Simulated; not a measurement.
A run. Input:

Input:
```yaml
crystal:
  lattice:
    - [3.9364490759, 0.0, 0.0]
    - [0.0, 3.9364490759, 0.0]
    - [0.0, 0.0, 3.9364490759]
  atoms:
    - { symbol: Sr, position: [0.0, 0.0, 0.0] }
    - { symbol: Ti, position: [0.5, 0.5, 0.5] }
    - { symbol: O, position: [0.0, 0.5, 0.5] }
    - { symbol: O, position: [0.5, 0.5, 0.0] }
    - { symbol: O, position: [0.5, 0.0, 0.5] }
kpoints:
  mp_grid: { grid: [7, 7, 7] }
  band_path:
    path:
      - [[0.0, 0.0, 0.0], [0.0, 0.5, 0.0], [0.5, 0.5, 0.0], [0.0, 0.0, 0.0], [0.5, 0.5, 0.5], [0.0, 0.5, 0.0]]  # Γ-X-M-Γ-R-X
      - [[0.5, 0.5, 0.5], [0.5, 0.5, 0.0]]  # R-M
      - [VBM, CBM]
    npoints: 18
basis: { xc_grid: 2 }
hamiltonian:
  xc: pbe
  pseudopotentials: { kind: paw }
scf:
  n_extra_bands: 10
  convergence: { dr2_threshold: 0.0000000001 }
  occupations: { method: fixed }
checkpoint: { write: static.run }
output:
  forces: true
  stress: true
  eigenvalues: true
  cutoff_correction: 700 eV
  dos:
    e_range: [-15.0, 12.0]
    de: 0.05
    nscf_kmesh: { grid: [11, 11, 11] }
    projected: { site_lists: { cell: [O, Sr, Ti] } }
```

Output (shortened):

```
Pseudopotential: Sr, paw, valence charge 10
Pseudopotential: Ti, paw, valence charge 12
Pseudopotential: O, paw, valence charge 6
Functional definition: PBE
Crystal: 5 atoms, lattice volume = 60.998 Å³
Basis set: ecut = 420 eV, 1213 PW (Γ), exchange–correlation on 54×54×54 points (8 copies of the dense FFT grid, shifted against one another)
Bands: 30, of which v1, the nominal top of the filled ones, is band 20 counted from 1 (19 counted from 0)
Symmetry: 48 space group operations
Space group: Pm-3m (ITA 221), of the structure as read, at distance tolerance 3.9e-5 Å
k-points: 20 of 343
SCF iter   1: F=—  HF=-7754.485288 eV  |F-HF|=—  |Δ(HF+E_count)|=         —  Δρ=1.95e-3  dr2=1.40e-3  ethr=1.77e-3  ⟨swp⟩=4.7  Hψ=2460  notcnv=0  defer=139
preconditioner: auto → Resta (q_TF=auto, 2.543 Å⁻¹)
SCF iter   2: F=—  HF=-7754.487728 eV  |F-HF|=—  |Δ(HF+E_count)|=   2.44e-3  Δρ=9.18e-4  dr2=2.40e-4  ethr=3.50e-6  ⟨swp⟩=3.2  Hψ=1333  notcnv=0  defer=153
SCF iter   3: F=—  HF=-7754.487792 eV  |F-HF|=—  |Δ(HF+E_count)|=   6.40e-5  Δρ=4.97e-4  dr2=3.94e-5  ethr=6.01e-7  ⟨swp⟩=2.1  Hψ=838  notcnv=0  defer=153
SCF iter   4: F=—  HF=-7754.487200 eV  |F-HF|=—  |Δ(HF+E_count)|=   5.92e-4  Δρ=2.13e-4  dr2=7.66e-6  ethr=9.86e-8  ⟨swp⟩=2.0  Hψ=882  notcnv=0  defer=140
SCF iter   5: F=—  HF=-7754.487211 eV  |F-HF|=—  |Δ(HF+E_count)|=   1.12e-5  Δρ=3.24e-5  dr2=3.02e-7  ethr=1.92e-8  ⟨swp⟩=2.6  Hψ=832  notcnv=0  defer=89
SCF iter   6: F=—  HF=-7754.487208 eV  |F-HF|=—  |Δ(HF+E_count)|=   2.88e-6  Δρ=7.01e-6  dr2=1.64e-8  ethr=7.54e-10  ⟨swp⟩=2.1  Hψ=731  notcnv=0  defer=87
SCF iter   7: F=—  HF=-7754.487208 eV  |F-HF|=—  |Δ(HF+E_count)|=   2.19e-8  Δρ=1.16e-6  dr2=6.87e-10  ethr=4.09e-11  ⟨swp⟩=2.1  Hψ=861  notcnv=0  defer=87
SCF iter   8: F=-7754.487208 eV  HF=-7754.487208 eV  |F-HF|=1.73e-11  |Δ(HF+E_count)|=  8.97e-10  Δρ=2.92e-7  dr2=7.94e-11  ethr=1.00e-12  ⟨swp⟩=12.3  Hψ=3494  notcnv=0
SCF 1 converged in 8 iterations: F = -7754.487208 eV  dr2 = 7.94e-11
NSCF: frozen V_eff on 20 k-points
NSCF: frozen V_eff on 20 k-points
NSCF: frozen V_eff on 20 k-points
NSCF: frozen V_eff on 20 k-points
NSCF: frozen V_eff on 4 k-points
NSCF: frozen V_eff on 6 k-points
NSCF: frozen V_eff on 6 k-points
NSCF: frozen V_eff on 6 k-points
NSCF: frozen V_eff on 6 k-points
NSCF: frozen V_eff on 3 k-points
NSCF: frozen V_eff on 129 k-points
NSCF: frozen V_eff on 56 k-points
SCF converged after 8 iterations
Free energy (F): -7754.487208 eV
Harris-Foulkes:  -7754.487208 eV  (|F-HF|=1.73e-11)
Internal energy: -7754.487208 eV  (E = F + TS)
E sigma→0 (E₀):  -7754.487208 eV
Estimated correction to a cutoff of 700 eV: -0.019349 eV
Fermi energy:    9.596738 eV
--- Per-component energies (eV) ---
  E_band       = -218.273873
  E_kinetic    = 1045.755061
  E_local      = -2414.630256  (includes V_loc(G=0)·N_el)
  E_nonlocal   = 347.831426
  E_hartree    = 844.084554
  E_xc         = -495.951798
  E_vxc        = -571.538735  (∫ρ·V_xc dr)
  E_paw        = -4213.380618  (= ΣΔE_a)
  E_vpaw       = -313.868295  (= ΣTr[D̂ρ^β])
  E_aug_tail   = 0.007474  (compensation charges beyond the density's cutoff)
  E_ewald      = -2868.203051
  E_smearing   =  0.000000  (= −TS)
  E_closure    = 0.000000  (closes the sum)
  Σ components = -7754.487208   (vs F -7754.487208, Δ=0.00e0)
  [band-id]    e_kinetic+e_local+e_nonlocal+2·e_hartree+e_vxc+e_vpaw+e_augmentation_tail = -218.274218   (vs E_band -218.273873, Δ=-3.45e-4)
--- Forces (eV/Å), atoms counted from 1 ---
  atom   1  Sr     0.00000000     0.00000000     0.00000000
  atom   2  Ti     0.00000000     0.00000000     0.00000000
  atom   3  O      0.00000000     0.00000000     0.00000000
  atom   4  O      0.00000000     0.00000000     0.00000000
  atom   5  O      0.00000000     0.00000000     0.00000000
  max |Σ_I F_I| component: 0.0 eV/Å
--- Stress (GPa, compression-positive) ---
        0.002349       0.000000       0.000000
        0.000000       0.002349       0.000000
        0.000000       0.000000       0.002349
  P = ⅓ Tr σ = 0.0023 GPa (0.023 kbar)
--- Band table (eV; the first three rows and the last of 20) ---
  k-point 0: bands = ["-46.8342", "-23.1301", "-23.0793", "-23.0793", "-23.0793", "-7.6716", "-6.7089", "-6.7089", "-5.1176", "-5.1176", "-5.1176", "6.8670", "6.8670", "6.8670", "8.5271", "8.5271", "8.5271", "9.3003", "9.3003", "9.3003", "11.5005", "11.5005", …
  k-point 1: bands = ["-46.8340", "-23.1567", "-23.0788", "-23.0788", "-23.0606", "-7.6793", "-6.7139", "-6.7020", "-5.1096", "-5.1096", "-4.9914", "6.6123", "6.8578", "6.8578", "8.2780", "8.2780", "8.3619", "8.7247", "9.1844", "9.1844", "11.5286", "11.9240", …
  k-point 2: bands = ["-46.8335", "-23.1978", "-23.0777", "-23.0777", "-23.0369", "-7.7589", "-6.6866", "-6.6078", "-5.0913", "-5.0913", "-4.7519", "6.0113", "6.8479", "6.8479", "7.7864", "7.7864", "7.8172", "8.0294", "9.0335", "9.0335", "11.5934", "12.7076", …
  k-point 19: bands = ["-46.8310", "-23.1352", "-23.1338", "-23.1338", "-23.0770", "-6.5742", "-6.4346", "-6.4346", "-5.3052", "-5.3052", "-5.1962", "5.2164", "5.6700", "5.6700", "5.9529", "6.0571", "6.0571", "9.5129", "9.5129", "9.5967", "13.8844", …
```

Cost: roughly 12 core-seconds on shared cores.

The cell was relaxed with PBE under the symmetry of its start. The run is not spin-polarised. Scalar-relativistic: spin–orbit coupling is off unless named, which matters more the heavier the elements.

Potentials: the later of the program's two PAW sets.

The program is a plane-wave DFT code.
